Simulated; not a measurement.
# Structures of RbTl: which is lowest?

Plane-wave DFT with scalar-relativistic PAW potentials, cutoff 420 eV, Γ-centred meshes chosen by cell and gap, Gaussian smearing with energies taken to zero width. Every cell was relaxed (cell and atoms) in a run of its own, within the symmetry of its start. Functional: PBEsol.

Relaxed structures (starts from databases or built by putting these elements on another compound's sites):
A. Fd-3m, 4 atoms in the computed cell, a = 8.273 Å; sites (symmetry × multiplicity) Rb -43m × 8, Tl -43m × 8; start: built
B. Pm-3m, 2 atoms in the computed cell, a = 4.318 Å; sites (symmetry × multiplicity) Rb m-3m × 1, Tl m-3m × 1; start: built

Question: Rank them by energy. Could pressure change the order?

Answer:
| structure | group | E − E(lowest) (meV/atom) | V (Å³/atom) | gap on mesh (eV) |
| --- | --- | --- | --- | --- |
| A | Fd-3m | 0.0 | 35.38 | 0.00 |
| B | Pm-3m | 125 | 40.26 | 0.00 |

A is lowest, 125 meV/atom under B. The lowest is also the densest of these, so pressure wouldn't bring one of the others in at first order. Other structures may lie lower than all of these, and vibrations aren't counted.

Spin-orbit coupling is left out, which matters for the bands of heavy elements. For Tl, Pb and Bi spin-orbit coupling shifts energies too.

Of two timed runs behind this (PBEsol cell relaxation; inputs of 2 to 4 atoms), the shorter needed 19 s of wall time and the longer 46 s, on one thread of Arm Neoverse V1 (where recorded). Launch command of the longer: `dft run input.yaml --threads 1 --pin off --max-ram 2560MiB --backend cpu --events-out ev --progress --plain --runs-dir out`. Some hosts were shared, so the times are rough. The program was a development build.
